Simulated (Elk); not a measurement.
Fe (Fmmm): Fourier components of the computed spin density

```
Fe
1.0
     0.00000    1.94174    1.96511
     1.49844    0.00000    1.96511
     1.49844    1.94174    0.00000
Fe
1
Direct
  0.00000 0.00000 0.00000
```

Geometry: a structure from the Materials Project; nothing is relaxed.

Settings: LDA, 12×12×12 k mesh, Fermi–Dirac smearing of 0.1 eV. Elk is version 11.2.3 with local patches, all-electron APW+lo. Site moments are integrated in spheres about the atoms. Seed fields start moments on Fe↑.

Site moments (μB): Fe 2.17. Cell moment 2.16 μB.

F_M is the Fourier component of the spin density over the cell (no orbital part, no thermal factor), F_c that of the electron density; indices refer to the reciprocal vectors of the cell shown.

| h k l | equivalent reflections | sin θ/λ (1/Å) | size of F_M (μB/cell) | size of F_c (e/cell) |
| --- | --- | --- | --- | --- |
| 0 0 0 | 1 | 0.000 | 2.156 | 26.00 |
| 1 1 1 | 8 | 0.246 | ? | 18.34 |
| -1 -1 0 | 2 | 0.254 | 1.324 | 18.05 |
| -1 0 -1 | 2 | 0.258 | 1.313 | 17.95 |
| 0 -1 -1 | 2 | 0.334 | 0.950 | 15.58 |
| 0 -1 1 | 4 | 0.362 | 0.827 | 14.79 |
| -1 -2 -1 | 4 | 0.420 | 0.568 | ? |
| -1 1 0 | 4 | 0.421 | 0.559 | 13.28 |
| -2 -2 -1 | 8 | 0.436 | 0.523 | 12.92 |
| 2 0 1 | 8 | 0.440 | 0.516 | 12.84 |
| -2 0 0 | 8 | 0.492 | 0.366 | 11.68 |
| -2 -2 0 | 2 | 0.509 | 0.343 | 11.34 |
| -2 0 -2 | 2 | 0.515 | 0.338 | 11.22 |
| 1 2 2 | 8 | 0.532 | 0.338 | 10.88 |
| 3 1 1 | 8 | 0.568 | 0.269 | 10.26 |
| -3 -2 -1 | 4 | 0.570 | 0.268 | 10.22 |
| -3 -1 -2 | 4 | 0.574 | 0.266 | 10.16 |
| -2 -3 -1 | 4 | 0.609 | ? | 9.67 |

Problem. Give the missing entry: row "-2 -3 -1", column "size of F_M (μB/cell)".

Solution. 0.131.

Problem. Give the missing entry: row "1 1 1", column "size of F_M (μB/cell)".

Solution. 1.367.

Problem. Fill in "size of F_c (e/cell)" for the row "-1 -2 -1".

Solution. 13.32.

Problem. One atom carries nearly all of the moment. What form factor |F_M|/|F_M(000)| does (0 -1 -1) give?

Solution. 0.44 at sin θ/λ = 0.334 1/Å.

Elk makes no search for lower states. The magnetic state is the one that this cell and start allow. It needn't be the compound's measured order, which may need a larger cell or be absent.

Timing: the Elk run behind this took 48 s on 2 threads of Arm Neoverse V2. Command: `OMP_NUM_THREADS=2 elk`. The host was shared, so the time is rough.
